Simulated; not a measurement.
Input file for the unnamed code:

Unnamed-code input:
```yaml
crystal:
  lattice:
    - [6.4659551329, 0.0, 0.0]
    - [0.0, 3.4746392245, 0.0]
    - [0.0, 0.0, 6.2365753325]
  atoms:
    - { symbol: Ti, position: [0.0054010628, 0.25, 0.8080968957] }
    - { symbol: Ti, position: [0.4945989372, 0.75, 0.3080968957] }
    - { symbol: Ti, position: [0.5054010628, 0.25, 0.6919031043] }
    - { symbol: Ti, position: [0.9945989372, 0.75, 0.1919031043] }
    - { symbol: Se, position: [0.2163087244, 0.25, 0.4181219463] }
    - { symbol: Se, position: [0.2836912756, 0.75, 0.9181219463] }
    - { symbol: Se, position: [0.7163087244, 0.25, 0.0818780537] }
    - { symbol: Se, position: [0.7836912756, 0.75, 0.5818780537] }
kpoints:
  mp_grid: { grid: [7, 12, 7] }
  band_path:
    path:
      - [[0.0, 0.0, 0.0], [0.5, 0.0, 0.0], [0.5, 0.5, 0.0], [0.0, 0.5, 0.0], [0.0, 0.0, 0.0], [0.0, 0.0, 0.5], [0.5, 0.0, 0.5], [0.5, 0.5, 0.5], [0.0, 0.5, 0.5], [0.0, 0.0, 0.5]]  # Γ-X-S-Y-Γ-Z-U-R-T-Z
      - [[0.5, 0.0, 0.0], [0.5, 0.0, 0.5]]  # X-U
      - [[0.0, 0.5, 0.0], [0.0, 0.5, 0.5]]  # Y-T
      - [[0.5, 0.5, 0.0], [0.5, 0.5, 0.5]]  # S-R
    npoints: 9
hamiltonian:
  xc: r2scan
  pseudopotentials: { kind: paw }
scf:
  n_extra_bands: 16
  convergence: { dr2_threshold: 0.0000000001 }
  occupations: { method: gaussian, width: 0.05 }
checkpoint: { write: metal.run }
output:
  forces: true
  stress: true
  eigenvalues: true
  cutoff_correction: 700 eV
  dos:
    e_range: [-15.0, 12.0]
    de: 0.05
    nscf_kmesh: { grid: [10, 18, 10] }
    projected: { site_lists: { cell: [Se, Ti] } }
```

Output (shortened):

```
Pseudopotentials: kind: paw
Pseudopotential: Ti, paw, valence charge 12
Pseudopotential: Se, paw, valence charge 16
Functional definition: r2SCAN
Crystal: 8 atoms, lattice volume = 140.116 Å³
Basis set: ecut = 500 eV, 3561 PW (Γ), exchange–correlation on 192×108×192 points (64 copies of the dense FFT grid, shifted against one another)
Bands: 72, of which v1, the nominal top of the filled ones, is band 56 counted from 1 (55 counted from 0)
Symmetry: 8 space group operations
Space group: Pnma (ITA 62), of the structure as read, at distance tolerance 5.2e-5 Å
k-points: 112 of 588
PAW frozen core: Ti, regenerated for the run's functional
PAW frozen core: Se, regenerated for the run's functional
Initial wavefunctions: pseudopotential atomic-orbital guess
Eigensolver: davidson
Functional: x = r2scan, c = r2scan; τ floored in thin density (d = 2e-4 eV/Å³)
SCF iter   1: F=—  HF=-31939.991039 eV  |F-HF|=—  |Δ(HF+E_count)|=         —  Δρ=1.68e-2  dr2=5.25e-1  dr2_τ=8.32e-2  ethr=1.77e-3  ⟨swp⟩=5.4  Hψ=29141  notcnv=0  defer=17
all-band conjugate gradients solve this SCF's bands
preconditioner: auto → Kerker (q_TF=auto, 2.628 Å⁻¹)
SCF iter   2: F=—  HF=-31940.160520 eV  |F-HF|=—  |Δ(HF+E_count)|=   1.69e-1  Δρ=5.33e-3  dr2=4.59e-2  dr2_τ=5.87e-3  ethr=4.68e-4  ⟨swp⟩=2.5  Hψ=14401  notcnv=0  defer=1093
SCF iter   3: F=—  HF=-31940.163455 eV  |F-HF|=—  |Δ(HF+E_count)|=   2.93e-3  Δρ=2.97e-3  dr2=1.23e-2  dr2_τ=6.80e-4  ethr=4.09e-5  ⟨swp⟩=2.0  Hψ=8969  notcnv=0  defer=1093
SCF iter   4: F=—  HF=-31940.167266 eV  |F-HF|=—  |Δ(HF+E_count)|=   3.81e-3  Δρ=6.43e-4  dr2=7.84e-4  dr2_τ=3.17e-5  ethr=1.10e-5  ⟨swp⟩=2.1  Hψ=10358  notcnv=0  defer=1093
SCF iter   5: F=—  HF=-31940.167181 eV  |F-HF|=—  |Δ(HF+E_count)|=   8.54e-5  Δρ=3.16e-4  dr2=2.64e-4  dr2_τ=5.67e-6  ethr=7.00e-7  ⟨swp⟩=2.0  Hψ=12419  notcnv=0  defer=1093
SCF iter   6: F=—  HF=-31940.167238 eV  |F-HF|=—  |Δ(HF+E_count)|=   5.73e-5  Δρ=1.14e-4  dr2=2.24e-5  dr2_τ=7.16e-7  ethr=2.36e-7  ⟨swp⟩=2.0  Hψ=9212  notcnv=0  defer=1093
SCF iter   7: F=—  HF=-31940.167233 eV  |F-HF|=—  |Δ(HF+E_count)|=   5.52e-6  Δρ=3.00e-5  dr2=2.47e-6  dr2_τ=5.47e-8  ethr=2.00e-8  ⟨swp⟩=2.0  Hψ=9390  notcnv=0  defer=1093
SCF iter   8: F=—  HF=-31940.167234 eV  |F-HF|=—  |Δ(HF+E_count)|=   1.52e-6  Δρ=7.71e-6  dr2=6.92e-8  dr2_τ=3.67e-9  ethr=2.21e-9  ⟨swp⟩=2.0  Hψ=9704  notcnv=0  defer=1093
SCF iter  11: F=-31940.167234 eV  HF=-31940.167234 eV  |F-HF|=4.00e-11  |Δ(HF+E_count)|=  4.33e-10  Δρ=2.03e-7  dr2=4.91e-11  dr2_τ=2.00e-12  ethr=1.00e-12  ⟨swp⟩=9.0  Hψ=35624  notcnv=0
SCF 1 converged in 11 iterations: F = -31940.167234 eV  dr2 = 4.91e-11
NSCF: frozen V_eff on 112 k-points
NSCF: frozen V_eff on 360 k-points
SCF converged after 11 iterations
Free energy (F): -31940.167234 eV
Harris-Foulkes:  -31940.167234 eV  (|F-HF|=4.00e-11)
Internal energy: -31940.164032 eV  (E = F + TS)
E sigma→0 (E₀):  -31940.165633 eV
Entropy (-TS):   -0.003202 eV (-0.400 meV/atom)
Estimated correction to a cutoff of 700 eV: -0.011768 eV
Fermi energy:    14.057239 eV
--- Per-component energies (eV) ---
  E_band       = -1962.081710
  E_kinetic    = 1579.723526
  E_local      = -11545.216631  (includes V_loc(G=0)·N_el)
  E_nonlocal   = -2346.916959
  E_hartree    = 5577.143993
  E_xc         = -772.642191
  E_vxc        = -964.131750  (∫ρ·V_xc dr)
  E_paw        = -11929.906523  (= ΣΔE_a)
  E_vpaw       = 103.289198  (= ΣTr[D̂ρ^β])
  E_aug_tail   = -0.000480  (compensation charges beyond the density's cutoff)
  E_vtau       = 56.883269  (kinetic-family band-sum trace: ∫τ·v_τ [+ j·A + Jᵃ·Aᵃ] dr)
  E_ewald      = -12494.275855
  E_core_change = -8.072910  (= ΣΔE_core)
  E_smearing   = -0.003202  (= −TS)
  E_closure    = 0.000000  (closes the sum)
  Σ components = -31940.167234   (vs F -31940.167234, Δ=0.00e0)
  [band-id]    e_kinetic+e_local+e_nonlocal+2·e_hartree+e_vxc+e_vpaw+e_augmentation_tail+e_vtau = -1962.081844   (vs E_band -1962.081710, Δ=-1.34e-4)
--- Forces (eV/Å), atoms counted from 1 ---
  atom   1  Ti    -0.00028515     0.00000000    -0.00067694
  atom   2  Ti     0.00028515     0.00000000    -0.00067694
  atom   3  Ti    -0.00028515     0.00000000     0.00067694
  atom   4  Ti     0.00028515     0.00000000     0.00067694
  atom   5  Se    -0.00124209     0.00000000    -0.00051226
  atom   6  Se     0.00124209     0.00000000    -0.00051226
  atom   7  Se    -0.00124209     0.00000000     0.00051226
  atom   8  Se     0.00124209     0.00000000     0.00051226
  max |Σ_I F_I| component: 4.88e-19 eV/Å
--- Stress (GPa, compression-positive) ---
        0.008661       0.000000       0.000000
        0.000000      -0.000574       0.000000
        0.000000       0.000000      -0.002014
  P = ⅓ Tr σ = 0.0020 GPa (0.020 kbar)
  The stress holds the Pulay correction. Without it, at fixed plane waves, as pw.x and ABINIT print it: P = -0.0548 GPa
  The stress includes an estimate of the error left by incomplete SCF convergence (largest component 0.0000 GPa).
--- Band table (eV; the first three rows and the last of 112) ---
  k-point 0: bands = ["-45.6631", "-45.6537", "-45.6264", "-45.6175", "-35.4395", "-35.4391", "-35.4390", "-35.4389", "-35.4387", "-35.4385", "-35.4380", "-35.4379", "-35.4327", "-35.4318", "-35.4318", "-35.4313", "-35.4229", "-35.4229", "-35.4227", "-35.4223", "-35.4222", "-35.4221", "-35.4215", "-35.4212", "-21.0154", "-20.9910", "-20.9557", "-20.9289", "-20.9096", "-20.8942", "-20.8923", "-20.8342", "-20.8181", "-20.8057", "-20.7398", "-20.7317", "-2.1398", "-0.7780", "-0.6505", "-0.5138", "6.5188", "6.7962", "8.0459", "8.8369", "8.8447", "10.1656", "10.4615", "10.5970", "11.0951", "11.3998", "11.9490", "12.4387", "12.4483", "12.4554", "13.6530", "13.7311", "14.1412", "14.6067", "14.7208", "14.9767", "15.3183", "15.4170", "15.4911", "15.5066", "15.7391", "15.7676", "16.2504", "16.4715", "16.4848", "17.3608", "17.6143", "17.8450"]
  k-point 1: bands = ["-45.6627", "-45.6542", "-45.6258", "-45.6179", "-35.4394", "-35.4391", "-35.4390", "-35.4389", "-35.4386", "-35.4385", "-35.4380", "-35.4379", "-35.4327", "-35.4319", "-35.4318", "-35.4314", "-35.4229", "-35.4228", "-35.4227", "-35.4223", "-35.4222", "-35.4221", "-35.4216", "-35.4213", "-21.0135", "-20.9903", "-20.9544", "-20.9335", "-20.9088", "-20.8948", "-20.8866", "-20.8360", "-20.8176", "-20.8064", "-20.7412", "-20.7336", "-2.0851", "-0.7906", "-0.7596", "-0.4793", "6.4934", "7.0881", "8.1430", "8.3947", "9.1995", "10.1985", "10.4405", "10.4646", "11.1195", "11.2769", "11.6021", "12.2834", "12.4846", "12.4932", "13.6780", "13.7506", "14.2278", "14.6442", "14.7377", "14.9306", "14.9526", "15.4604", "15.6120", "15.6726", "15.8152", "15.8566", "16.2015", "16.4671", "16.4708", "17.4408", "17.6420", "18.0532"]
  k-point 2: bands = ["-45.6615", "-45.6557", "-45.6245", "-45.6190", "-35.4394", "-35.4391", "-35.4390", "-35.4390", "-35.4386", "-35.4385", "-35.4380", "-35.4379", "-35.4325", "-35.4320", "-35.4317", "-35.4314", "-35.4227", "-35.4226", "-35.4226", "-35.4223", "-35.4223", "-35.4222", "-35.4218", "-35.4215", "-21.0082", "-20.9901", "-20.9515", "-20.9411", "-20.9064", "-20.8968", "-20.8748", "-20.8415", "-20.8161", "-20.8083", "-20.7440", "-20.7384", "-1.9264", "-1.0622", "-0.7075", "-0.4894", "6.6209", "7.7189", "7.8860", "8.4232", "9.4174", "10.0932", "10.2834", "10.4658", "10.8141", "10.9742", "11.1992", "11.9506", "12.5666", "12.6021", "13.7302", "13.8190", "14.2802", "14.3566", "14.7770", "14.8683", "14.9710", "15.3801", "15.7631", "15.7921", "15.9299", "16.0637", "16.1517", "16.4503", "16.5988", "17.5187", "17.5667", "17.9701"]
  k-point 111: bands = ["-45.6364", "-45.6364", "-45.6344", "-45.6344", "-35.4394", "-35.4394", "-35.4392", "-35.4392", "-35.4383", "-35.4383", "-35.4381", "-35.4381", "-35.4315", "-35.4315", "-35.4315", "-35.4315", "-35.4228", "-35.4228", "-35.4227", "-35.4227", "-35.4204", "-35.4204", "-35.4204", "-35.4204", "-20.9931", "-20.9931", "-20.9879", "-20.9879", "-20.9276", "-20.9276", "-20.9039", "-20.9039", "-20.7793", "-20.7793", "-20.7759", "-20.7759", "-0.4565", "-0.4565", "-0.4295", "-0.4295", "7.0019", "7.0019", "7.2346", "7.2346", "9.3780", "9.3780", "9.4689", "9.4689", "10.1445", "10.1445", "10.1766", "10.1766", "13.0349", "13.0349", "13.2330", "13.2330", "15.2572", "15.2572", "15.3085", "15.3085", "15.8050", "15.8050", "15.8312", "15.8312", "16.3685", "16.3685", "16.4400", "16.4400", "17.0542", "17.0542", "17.1980", "17.1980"]
  band table: 72 of 72 bands, residual norms ≤ 1.0e-3 eV
```

Cost: around 9 core-minutes (rough) on shared cores.

The workflow started from an entry of the Crystallography Open Database (COD), which files this formula under 2 space groups. Its standing as an ambient phase is unchecked. Symmetry was held in the r²SCAN relaxation; whether a distortion lowers the energy is not shown. No spin polarisation was allowed. Spin–orbit coupling is left out wherever it is not named.

Potentials: the later of the program's two PAW sets.

The unnamed code is a plane-wave DFT program.
